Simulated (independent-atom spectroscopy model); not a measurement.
**X-ray reflectivity of GaAs / InP**

Calculated: specular X-ray reflectivity by Parratt recursion with Névot-Croce roughness and Henke factors; no beam divergence or background; θ is the grazing angle of incidence, not 2θ. Photon energy 8047.8 eV; layers from the top.

```
layer  density (g/cm³)  thickness (nm)  roughness of its top (nm)
 GaAs             5.29            23.1                       0.71
  InP             4.81       substrate                       0.66
```

| θ (°) | log₁₀ R |
| --- | --- |
| 0.09 | -0.01 |
| 0.13 | -0.01 |
| 0.17 | -0.02 |
| 0.21 | -0.02 |
| 0.25 | -0.04 |
| 0.29 | -0.08 |
| 0.33 | -0.63 |
| 0.37 | -1.15 |
| 0.41 | -1.34 |
| 0.45 | -1.71 |
| 0.49 | -1.95 |
| 0.53 | -2.03 |
| 0.57 | -2.20 |
| 0.61 | -2.46 |
| 0.65 | -2.61 |
| 0.69 | -2.66 |
| 0.73 | -2.77 |
| 0.77 | -2.98 |
| 0.81 | -3.16 |
| 0.85 | -3.20 |
| 0.89 | -3.25 |
| 0.93 | -3.41 |
| 0.97 | -3.61 |
| 1.01 | -3.70 |
| 1.05 | -3.71 |
| 1.09 | -3.81 |
| 1.13 | -3.99 |
| 1.17 | -4.15 |
| 1.21 | -4.18 |
| 1.25 | -4.21 |
| 1.29 | -4.34 |
| 1.33 | -4.54 |
| 1.37 | -4.65 |
| 1.41 | -4.65 |
| 1.45 | -4.71 |
| 1.49 | -4.88 |
| 1.53 | -5.06 |
| 1.57 | -5.12 |
| 1.61 | -5.13 |
| 1.65 | -5.22 |
| 1.69 | -5.42 |
| 1.73 | -5.58 |
| 1.77 | -5.60 |
| 1.81 | -5.62 |
| 1.85 | -5.75 |
| 1.89 | -5.96 |
| 1.93 | -6.09 |
| 1.97 | -6.09 |
| 2.01 | -6.14 |
| 2.05 | -6.31 |

The reflectivity stays below one half from 0.33° on. Away from its ends the grid shows no minima deeper than 0.02 in log₁₀ R, and log₁₀ R is -6.3 at 2.05°.
